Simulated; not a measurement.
Nb:
```xyz
3
Lattice="4.8329 0.0000 0.0000 -2.4164 4.1854 0.0000 0.0000 0.0000 2.6463" Properties=species:S:1:pos:R:3 pbc="T T T"
Nb     0.0000     0.0000     0.0000
Nb     2.4164     1.3951     1.3232
Nb     0.0000     2.7903     1.3232
```

This is the PBEsol-relaxed structure.

**Question.** All from plane-wave PAW PBEsol, unless another level is named. Predict the density of states at the Fermi level.

**Answer.** 0.90 states/eV per atom (mean over ±0.08 eV).

**Question.** And the gap with spin–orbit coupling?

**Answer.** none (metallic).

Space group P6/mmm. The start of the workflow was typed in or built on a structure type; neither database checked (COD, Materials Project) lists it. It is not the phase usual at ambient conditions (space group No. 229). The cell was relaxed with PBEsol under the symmetry of its start. At this level the phase is dynamically unstable (imaginary phonons). No spin polarisation was allowed. Spin–orbit coupling is left out wherever it is not named.

Potentials: the earlier of the program's two PAW sets. The files were generated under PBE; for other functionals the program regenerates the frozen cores, and for LDA and PBEsol the local potential too.
